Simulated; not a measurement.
TePt:
```cif
data_Pt4Te4
_chemical_formula_sum 'Te4 Pt4'
_space_group_name_H-M_alt 'Cmcm'
_space_group_IT_number 63
_space_group_name_Hall '-C 2c 2'
_cell_length_a 3.93726
_cell_length_b 10.52699
_cell_length_c 3.89085
_cell_angle_alpha 90.000
_cell_angle_beta 90.000
_cell_angle_gamma 90.000
loop_
_atom_site_label
_atom_site_type_symbol
_atom_site_symmetry_multiplicity
_atom_site_Wyckoff_symbol
_atom_site_fract_x
_atom_site_fract_y
_atom_site_fract_z
_atom_site_occupancy
Te1 Te 4 c 0.00000 0.64359 0.25000 1
Pt1 Pt 4 c 0.00000 0.10153 0.75000 1
```
(The calculation used a cell of 4 atoms; values per cell refer to that cell.)

Relaxed at zero pressure with PBEsol in a plane-wave PAW code.

The volume is raised by 3 % and shape and atoms relax at that volume. What pressure results, and how do the axes share the change?

-3.8 GPa; a 1.2 %, b 1.2 %, c 0.5 %; the energy rises by 7 meV/atom.

Give the new structure.


Space group Cmcm (No. 63); a = 3.9863 Å, b = 10.6538 Å, c = 3.9112 Å, α = β = γ = 90.00°

| atom | site | symmetry | x | y | z |
|---|---|---|---|---|---|
| Te | 4c | m2m | 0.0000 | 0.6441 | 0.2500 |
| Pt | 4c | m2m | 0.0000 | 0.1026 | 0.7500 |

The phase is kept; no other phase was compared at this pressure.

The start of the workflow was typed in or built on a structure type; neither database checked (COD, Materials Project) lists it. COD files the formula under space group No. 166, 194. Whether it is the stable phase at ambient conditions was not checked. The cell was relaxed with PBEsol under the symmetry of its start; its stability against distortions is not shown here. No spin polarisation was allowed. Spin–orbit coupling is left out wherever it is not named.

Potentials: the earlier of the program's two PAW sets. The files were generated under PBE; for other functionals the program regenerates the frozen cores, and for LDA and PBEsol the local potential too.
